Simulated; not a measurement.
## How far is this Te2Pd3 from the hull?

Level of theory: DFT PBE, scalar-relativistic, plane waves, PAW. All cells share a 420 eV cutoff and Γ-centred k meshes spaced at most about 0.3 Å⁻¹ (about 0.25 or finer for metals, 2π included). No spin polarisation.

Energies over the elements count from the elements' standard structures at the same level, with no fitted energy shifts.

All energies are static (0 K, no zero-point motion). These runs have no spin–orbit coupling, which can matter for Te. The reference form of Te is held partly by dispersion forces, which this level lacks.

The competitors are the elements and 7 reference phases of this chemical system (from databases or known types: Te2Pd, Te2Pd3, Te3Pd13, Te4Pd9, Te7Pd20, TePd, TePd3), relaxed at the same level; other known phases may be missing.

The candidate was reached from: random cell.

```
Te Pd
1.0
     5.03300    0.00000    0.00000
    -2.51650    4.35871    0.00000
     0.00000    0.00000    5.26120
Te Pd
2 3
Direct
  0.33333 0.66667 0.50000
  0.66667 0.33333 0.50000
  0.00000 0.00000 0.00000
  0.33333 0.66667 0.00000
  0.66667 0.33333 0.00000
```

Task: Is it stable, and against what?

Result: Not stable. Its formation energy is 0.262 eV/atom. The lowest competing mixture at this composition is this:

```
 phase         space group             source  share of atoms  ΔE_f (eV/atom)
  TePd  P6_3/mmc (No. 194)  Materials Project          0.4800          -0.350
Te4Pd9     P2_1/c (No. 14)  Materials Project          0.5200          -0.308
```

The mixture lies at -0.328 eV/atom, and the candidate lies 0.59 eV/atom above it. The candidate matches no cell in the subsets of the Crystallography Open Database and the Materials Project at hand. The margin is far too high for a likely synthesis. It holds Te–Te nets (shortest 2.91 Å).
